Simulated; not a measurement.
BN in space group P6_3mc (No. 186; B on 2a, B on 2b, N on 2a, N on 2b) at seven volumes, DFT-PBE with PAW potentials, shape and atoms relaxed at each. One row is withheld.

```tsv
V (Å³/atom)	P (GPa)	gap on the k-mesh (eV)
5.423	41.63	5.70
5.602	25.73	5.63
5.781	11.95	5.57
5.959	-0.02	5.50
6.138	?	?
6.317	-19.44	5.37
6.496	-27.28	5.31
```

Problem. Fit the shown pressures and predict the withheld one.

Solution. P = (3/2)B₀(x^(7/2) − x^(5/2))[1 + (3/4)(B′ − 4)(x − 1)] with x = (V₀/V)^(2/3). Least squares on the six rows gives V₀ = 5.959 Å³/atom, B₀ = 371 GPa, B′ = 3.69. At V = 6.138, x = 0.9805 and P = -10.40 GPa. The run itself gave -10.41 GPa.

Problem. Do the same for the gap.

Solution. A parabola in y = ln(V/V₀) gives E_g = 5.50 + (-2.2)y + (-1)y² eV; at y = 0.0296 that is 5.44 eV. The run gave 5.44 eV.

The cell is a constructed one: a structure type filled with these elements. Its sites differ from those of the usual phase in this space group: another stacking or structure type. The PBE relaxation kept the symmetry of its start; phonons on a q-mesh show no instability.

Potentials: the later of the program's two PAW sets.
